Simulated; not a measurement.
A starting guess for ZrO$_{2}$:

```
CELL_PARAMETERS angstrom
      3.60000     0.00000     0.00000
      0.00000     3.60000     0.00000
      0.00000     0.00000     5.18000
ATOMIC_POSITIONS crystal
  Zr 0.00000 0.00000 0.00000
  Zr 0.50000 0.50000 0.50000
  O  0.00000 0.50000 0.20330
  O  0.00000 0.50000 0.70330
  O  0.50000 0.00000 0.29670
  O  0.50000 0.00000 0.79670
```

Question: What pressure and largest force component does PBEsol in a plane-wave PAW code find here?

Answer: -2.7 GPa and 0.07 eV/Å.

Question: Cell and atoms are relaxed under the start's symmetry. What changes?

Answer: The volume shrinks by 0.9 % and the energy changes by -1 meV/atom; space group P4_2/nmc. Structure at the end of this first relaxation, on a 7×7×5 k-mesh:
```
CELL_PARAMETERS angstrom
      3.58448     0.00000     0.00000
      0.00000     3.58448     0.00000
      0.00000     0.00000     5.17724
ATOMIC_POSITIONS crystal
  Zr 0.00000 0.00000 0.00000
  Zr 0.50000 0.50000 0.50000
  O  0.00000 0.50000 0.20147
  O  0.00000 0.50000 0.70147
  O  0.50000 0.00000 0.29853
  O  0.50000 0.00000 0.79853
```

This is a known high-temperature phase of the composition, computed here at zero pressure and temperature. The cell was relaxed with PBEsol under the symmetry of its start; its stability against distortions is not shown here. The run is not spin-polarised.

Potentials: the later of the program's two PAW sets.
